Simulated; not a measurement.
A starting guess for SiMo:

```
CELL_PARAMETERS angstrom
      0.00000     2.71337     2.71337
      2.71337     0.00000     2.71337
      2.71337     2.71337     0.00000
ATOMIC_POSITIONS crystal
  Si 0.00000 0.00000 0.00000
  Mo 0.50000 0.50000 0.50000
```

What pressure does DFT-PBE with PAW potentials find here?

-24.9 GPa.

Cell and atoms are relaxed under the start's symmetry. What changes?

The volume shrinks by 21.6 % and the energy changes by -417 meV/atom; space group Fm-3m. Structure at the end of this first relaxation, on a coarse k-mesh:
```
CELL_PARAMETERS angstrom
      0.00000     2.50175     2.50175
      2.50175     0.00000     2.50175
      2.50175     2.50175     0.00000
ATOMIC_POSITIONS crystal
  Si 0.00000 0.00000 0.00000
  Mo 0.50000 0.50000 0.50000
```

A made-up cell: these elements were put on the sites of a structure type; neither database checked (COD, Materials Project) lists it. Its standing as an ambient phase is unchecked. Symmetry was held in the PBE relaxation; its stability against distortions is not shown here. No spin polarisation was allowed.

Potentials: the later of the program's two PAW sets.
